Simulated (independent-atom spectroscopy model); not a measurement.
**X-ray reflectivity of Nb₂O₅ / Si**

Model calculation of the specular X-ray reflectivity by Parratt recursion with Névot-Croce roughness and Henke factors; no beam divergence or background; θ is the grazing angle of incidence, not 2θ. Photon energy 10000 eV; layers from the top.

```csv
layer,density (g/cm³),thickness (nm),roughness of its top (nm)
Nb₂O₅,3.96,6.58,0.32
Si,2.33,substrate,0.61
```

(θ (°), log₁₀ R): (0.100, -0.01), (0.150, -0.03), (0.200, -0.45), (0.250, -0.85), (0.300, -1.19), (0.350, -1.52), (0.400, -1.87), (0.450, -2.24), (0.500, -2.65), (0.550, -3.03), (0.600, -3.24), (0.650, -3.25), (0.700, -3.22), (0.750, -3.23), (0.800, -3.29), (0.850, -3.40), (0.900, -3.55), (0.950, -3.75), (1.000, -3.98), (1.050, -4.19), (1.100, -4.34), (1.150, -4.39), (1.200, -4.38), (1.250, -4.37), (1.300, -4.39), (1.350, -4.45), (1.400, -4.54), (1.450, -4.67), (1.500, -4.81), (1.550, -4.96), (1.600, -5.08), (1.650, -5.16), (1.700, -5.20), (1.750, -5.22), (1.800, -5.25), (1.850, -5.30), (1.900, -5.36), (1.950, -5.45), (2.000, -5.54), (2.050, -5.65), (2.100, -5.74), (2.150, -5.83), (2.200, -5.89), (2.250, -5.95), (2.300, -6.00), (2.350, -6.05), (2.400, -6.11), (2.450, -6.18), (2.500, -6.25), (2.550, -6.34), (2.600, -6.42), (2.650, -6.49), (2.700, -6.56), (2.750, -6.63), (2.800, -6.70), (2.850, -6.76), (2.900, -6.83), (2.950, -6.89), (3.000, -6.96), (3.050, -7.04)

The reflectivity stays below one half from 0.2° on. Away from its ends the grid shows 1 minimum deeper than 0.02 in log₁₀ R, and log₁₀ R is -7.0 at 3.05°.
